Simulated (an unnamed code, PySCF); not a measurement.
## Data sheet of AgF (SMILES [F][Ag])

**Molecular properties.** Dipole moment: 5.80 D (B3LYP/def2-TZVPD, PySCF) [1]. Dipole moment: 7.13 D (HF/def2-TZVPD, PySCF) [1]. Dipole moment: 5.30 D (PBE/def2-TZVPD, PySCF) [1]. Dipole moment: 5.61 D (r2SCAN/def2-TZVPD, PySCF) [1]. Highest occupied level: -7.93 eV (B3LYP/def2-TZVPD, PySCF) [1]. Highest occupied level: -11.79 eV (HF/def2-TZVPD, PySCF) [1]. Highest occupied level: -6.60 eV (PBE/def2-TZVPD, PySCF) [1]. Highest occupied level: -6.80 eV (r2SCAN/def2-TZVPD, PySCF) [1]. Mean static polarisability: 24.8 bohr³ (B3LYP/def2-TZVPD, PySCF) [1]. Mean static polarisability: 16.4 bohr³ (HF/def2-TZVPD, PySCF) [1]. Mean static polarisability: 27.6 bohr³ (PBE/def2-TZVPD, PySCF) [1]. Mean static polarisability: 26.1 bohr³ (r2SCAN/def2-TZVPD, PySCF) [1]. Orbital gap: 4.19 eV (B3LYP/def2-TZVPD, PySCF) [1]. Orbital gap: 11.30 eV (HF/def2-TZVPD, PySCF) [1]. Orbital gap: 2.35 eV (PBE/def2-TZVPD, PySCF) [1]. Orbital gap: 2.87 eV (r2SCAN/def2-TZVPD, PySCF) [1]. Atomisation energy De: 79.5 kcal/mol (CCSD(T)/CBS(def2-TZVPPD,def2-QZVPPD), the unnamed code) [2].

[1] gas phase, geometry B3LYP-D3(BJ)/def2-TZVPD. [2] geometry B3LYP-D3(BJ)/def2-TZVP (unnamed code). Frozen core, no spin-orbit coupling.

Read each number with its level of theory.
